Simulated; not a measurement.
I (molecular I2 type), relaxed with LDA (plane waves, PAW): a = 7.1516 Å, b = 4.3240 Å, c = 9.5299 Å, α = 90.00°, β = 90.00°, γ = 90.00°.

```
Property  Result
--------  ------
gap (eV)    0.68
```

### Question
The same phase is relaxed and computed with PBEsol in the same code. What are the cell and these values now?

### Answer
a = 7.506 Å, b = 4.393 Å, c = 9.624 Å, α = β = γ = 90.00°.

- gap (eV): 0.79

Weakly bound layers, chains or molecules computed without a dispersion correction, so cells and soft constants are ill determined: I, molecular I2 type with LDA; I, molecular I2 type with PBEsol. All cells were relaxed under the symmetry of their starts (and spin orders); stability against distortions was not tested throughout. Scalar-relativistic: spin–orbit coupling is off unless named, which matters more the heavier the elements.

Potentials: the earlier of the program's two PAW sets. The files were generated under PBE; for other functionals the program regenerates the frozen cores, and for LDA and PBEsol the local potential too.

The program is a plane-wave DFT code.
